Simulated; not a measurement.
AlNi3:
```
CELL_PARAMETERS angstrom
      3.56679     0.00000     0.00000
      0.00000     3.56679     0.00000
      0.00000     0.00000     3.56679
ATOMIC_POSITIONS crystal
  Al 0.00000 0.00000 0.00000
  Ni 0.00000 0.50000 0.50000
  Ni 0.50000 0.00000 0.50000
  Ni 0.50000 0.50000 0.00000
```
The run started spin-polarised and ended ferromagnetic.

Relaxed with PBE. Special points in fractions of this cell's reciprocal vectors: Γ (0.000, 0.000, 0.000); X (0.000, 0.500, 0.000); M (0.500, 0.500, 0.000); R (0.500, 0.500, 0.500).

List the band energies nearest the Fermi level at these points for PBE in a plane-wave PAW code.

In eV from the Fermi level; about four levels below and three above (degenerate sets whole), none deeper than 8.9 eV; … stands for higher levels left out; points with the same levels are listed once.

```tsv
k	below	above
Γ ↑	-0.27 -0.10 -0.10 -0.10	0.81 0.81 0.81
X ↑	-1.17 -1.05 -0.51 -0.10	5.44 5.44 5.50 5.50
M ↑	-1.21 -1.00 -0.96 -0.59	0.80 0.80 8.07 8.07 8.07
R ↑	-0.27 -0.27 -0.27 -0.24	3.33 …
Γ ↓	-1.15 -1.15 -1.15 -0.39 -0.39	0.02 0.36 0.36 0.36
X ↓	-0.91 -0.91 -0.81 -0.32	0.36 5.50 5.50
M ↓	-1.09 -0.77 -0.57 -0.44	1.11 1.11 8.09
R ↓	-1.15 -1.15 -1.15 -0.87 -0.87 -0.27	0.12 0.12 0.12
```

Space group Pm-3m (Cu3Au type). The PBE relaxation kept the symmetry of its start. Magnetic state: ferromagnetic, the only order run, not a proven ground state.

Potentials: the later of the program's two PAW sets.
